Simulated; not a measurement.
Input file for the program:

Input:
```yaml
crystal:
  lattice:
    - [2.7877616466, 1.6095149371, 2.2802965163]
    - [-2.7877616466, 1.6095149371, 2.2802965163]
    - [0.0, -3.2190298742, 2.2802965163]
  atoms:
    - { symbol: Ba, position: [0.9989382868, 0.9989382868, 0.9989382868] }
    - { symbol: Ti, position: [0.5076689096, 0.5076689096, 0.5076689096] }
    - { symbol: O, position: [0.4895674452, 0.9853479133, 0.4895674452] }
    - { symbol: O, position: [0.4895674452, 0.4895674452, 0.9853479133] }
    - { symbol: O, position: [0.9853479133, 0.4895674452, 0.4895674452] }
kpoints:
  mp_grid: { grid: [7, 7, 7] }
  band_path:
    path:
      - [[0.0, 0.0, 0.0], [0.5, 0.5, 0.5], [0.5011972068, 0.4988027932, 0.5]]  # Γ-T-H_2
      - [[0.5, -0.4988027932, 0.4988027932], [0.5, 0.0, 0.0], [0.0, 0.0, 0.0], [0.4994013966, -0.4994013966, 0.0]]  # H_0-L-Γ-S_0
      - [[0.5005986034, 0.0, 0.4994013966], [0.5, 0.0, 0.5], [0.0, 0.0, 0.0]]  # S_2-F-Γ
      - [VBM, CBM]
    npoints: 16
basis: { xc_grid: 2 }
hamiltonian:
  xc: lda
  pseudopotentials: { kind: paw }
scf:
  n_extra_bands: 10
  convergence: { dr2_threshold: 0.0000000001 }
  occupations: { method: fixed }
checkpoint: { write: static.run }
output:
  forces: true
  stress: true
  eigenvalues: true
  cutoff_correction: 700 eV
  dos:
    e_range: [-15.0, 12.0]
    de: 0.05
    nscf_kmesh: { grid: [11, 11, 11] }
    projected: { site_lists: { cell: [Ba, O, Ti] } }
```

Output (shortened):

```
Pseudopotential: Ba, paw, valence charge 10
Pseudopotential: Ti, paw, valence charge 12
Pseudopotential: O, paw, valence charge 6
Functional definition: SPW92
Crystal: 5 atoms, lattice volume = 61.389 Å³
Basis set: ecut = 420 eV, 1213 PW (Γ), exchange–correlation on 54×54×54 points (8 copies of the dense FFT grid, shifted against one another)
Bands: 30, of which v1, the nominal top of the filled ones, is band 20 counted from 1 (19 counted from 0)
Symmetry: 6 space group operations
Space group: R3m (ITA 160), of the structure as read, at distance tolerance 3.9e-5 Å
k-points: 44 of 343 (time reversal used)
SCF iter   1: F=—  HF=-9904.547611 eV  |F-HF|=—  |Δ(HF+E_count)|=         —  Δρ=1.88e-2  dr2=2.07e-1  ethr=1.77e-3  ⟨swp⟩=4.9  Hψ=5396  notcnv=0  defer=311
preconditioner: auto → Resta (q_TF=auto, 2.540 Å⁻¹)
SCF iter   2: F=—  HF=-9904.516941 eV  |F-HF|=—  |Δ(HF+E_count)|=   3.07e-2  Δρ=1.09e-2  dr2=6.15e-2  ethr=5.18e-4  ⟨swp⟩=2.1  Hψ=2202  notcnv=0  defer=315
SCF iter   3: F=—  HF=-9904.505296 eV  |F-HF|=—  |Δ(HF+E_count)|=   1.16e-2  Δρ=2.84e-3  dr2=3.14e-3  ethr=1.54e-4  ⟨swp⟩=3.0  Hψ=1771  notcnv=0  defer=341
SCF iter   4: F=—  HF=-9904.504531 eV  |F-HF|=—  |Δ(HF+E_count)|=   7.66e-4  Δρ=7.38e-4  dr2=2.07e-4  ethr=7.86e-6  ⟨swp⟩=2.7  Hψ=2146  notcnv=0  defer=346
SCF iter   5: F=—  HF=-9904.504496 eV  |F-HF|=—  |Δ(HF+E_count)|=   3.41e-5  Δρ=1.46e-4  dr2=1.38e-5  ethr=5.17e-7  ⟨swp⟩=2.0  Hψ=1539  notcnv=0  defer=348
SCF iter   6: F=—  HF=-9904.504495 eV  |F-HF|=—  |Δ(HF+E_count)|=   1.45e-6  Δρ=4.57e-5  dr2=1.34e-6  ethr=3.44e-8  ⟨swp⟩=2.2  Hψ=1866  notcnv=0  defer=276
SCF iter   7: F=—  HF=-9904.504493 eV  |F-HF|=—  |Δ(HF+E_count)|=   2.45e-6  Δρ=1.29e-5  dr2=9.95e-8  ethr=3.36e-9  ⟨swp⟩=1.8  Hψ=1589  notcnv=0  defer=248
SCF iter   8: F=—  HF=-9904.504493 eV  |F-HF|=—  |Δ(HF+E_count)|=   1.78e-8  Δρ=8.42e-7  dr2=3.78e-10  ethr=2.49e-10  ⟨swp⟩=2.1  Hψ=1559  notcnv=0  defer=248
SCF iter   9: F=-9904.504493 eV  HF=-9904.504493 eV  |F-HF|=1.46e-11  |Δ(HF+E_count)|=  5.46e-12  Δρ=2.38e-7  dr2=2.30e-11  ethr=1.00e-12  ⟨swp⟩=13.2  Hψ=9409  notcnv=0
SCF 1 converged in 9 iterations: F = -9904.504493 eV  dr2 = 2.30e-11
NSCF: frozen V_eff on 32 k-points
NSCF: frozen V_eff on 32 k-points
NSCF: frozen V_eff on 32 k-points
NSCF: frozen V_eff on 32 k-points
NSCF: frozen V_eff on 32 k-points
NSCF: frozen V_eff on 27 k-points
NSCF: frozen V_eff on 6 k-points
NSCF: frozen V_eff on 6 k-points
NSCF: frozen V_eff on 6 k-points
NSCF: frozen V_eff on 6 k-points
NSCF: frozen V_eff on 3 k-points
NSCF: frozen V_eff on 132 k-points
NSCF: frozen V_eff on 146 k-points
SCF converged after 9 iterations
Free energy (F): -9904.504493 eV
Harris-Foulkes:  -9904.504493 eV  (|F-HF|=1.46e-11)
Internal energy: -9904.504493 eV  (E = F + TS)
E sigma→0 (E₀):  -9904.504493 eV
Estimated correction to a cutoff of 700 eV: -0.027203 eV
Fermi energy:    10.455439 eV
--- Per-component energies (eV) ---
  E_band       = -123.780726
  E_kinetic    = 970.647094
  E_local      = -2055.716292  (includes V_loc(G=0)·N_el)
  E_nonlocal   = 216.599611
  E_hartree    = 802.798298
  E_xc         = -486.501327
  E_vxc        = -544.267885  (∫ρ·V_xc dr)
  E_paw        = -6495.557005  (= ΣΔE_a)
  E_vpaw       = -316.647230  (= ΣTr[D̂ρ^β])
  E_aug_tail   = 0.007447  (compensation charges beyond the density's cutoff)
  E_ewald      = -2857.681549
  E_core_change = 0.899230  (= ΣΔE_core)
  E_smearing   =  0.000000  (= −TS)
  E_closure    = 0.000000  (closes the sum)
  Σ components = -9904.504493   (vs F -9904.504493, Δ=0.00e0)
  [band-id]    e_kinetic+e_local+e_nonlocal+2·e_hartree+e_vxc+e_vpaw+e_augmentation_tail = -123.780659   (vs E_band -123.780726, Δ=6.65e-5)
--- Forces (eV/Å), atoms counted from 1 ---
  atom   1  Ba     0.00000000     0.00000000    -0.00020542
  atom   2  Ti     0.00000000     0.00000000     0.00110142
  atom   3  O      0.00025371    -0.00014648    -0.00029864
  atom   4  O      0.00000000     0.00029296    -0.00029864
  atom   5  O     -0.00025371    -0.00014648    -0.00029864
  max |Σ_I F_I| component: 7.03e-8 eV/Å
--- Stress (GPa, compression-positive) ---
       -0.003196       0.000000       0.000000
        0.000000      -0.003196       0.000000
        0.000000       0.000000      -0.008964
  P = ⅓ Tr σ = -0.0051 GPa (-0.051 kbar)
--- Band table (eV; the first three rows and the last of 44) ---
  k-point 0: bands = ["-45.0410", "-21.6384", "-21.6384", "-21.6300", "-13.9349", "-6.0838", "-5.3990", "-5.3990", "0.8903", "0.8903", "0.8907", "8.3288", "8.3288", "8.3311", "9.2007", "9.2007", "9.3296", "10.2233", "10.3261", "10.3261", "12.6724", "12.6724", …
  k-point 1: bands = ["-45.0408", "-21.6492", "-21.6378", "-21.6313", "-13.9062", "-6.1108", "-5.3913", "-5.3748", "0.9269", "0.9278", "0.9960", "7.9568", "8.2537", "8.2629", "8.9692", "8.9925", "9.1800", "9.8317", "10.2039", "10.2086", "12.7212", "13.0458", …
  k-point 2: bands = ["-45.0403", "-21.6769", "-21.6366", "-21.6307", "-13.8405", "-6.2514", "-5.3739", "-5.2210", "1.0120", "1.0148", "1.2294", "7.1620", "8.0012", "8.0179", "8.6469", "8.6943", "8.8687", "9.1700", "9.9169", "9.9722", "12.7823", "13.7458", …
  k-point 43: bands = ["-45.0377", "-21.6937", "-21.6935", "-21.6849", "-13.6120", "-5.2181", "-5.1253", "-5.1207", "0.1025", "0.1033", "0.2438", "6.1240", "6.7323", "6.7420", "7.9940", "8.2013", "8.2314", "10.3718", "10.3742", "10.4467", "14.9583", …
```

Cost: roughly 50 core-seconds on shared cores.

This is a known low-temperature phase of the composition, computed here at zero pressure and temperature. Symmetry was held in the LDA relaxation; phonons on a q-mesh show no instability. No spin polarisation was allowed. Scalar-relativistic: spin–orbit coupling is off unless named, which matters more the heavier the elements.

Potentials: the later of the program's two PAW sets.

The program is a plane-wave DFT code.
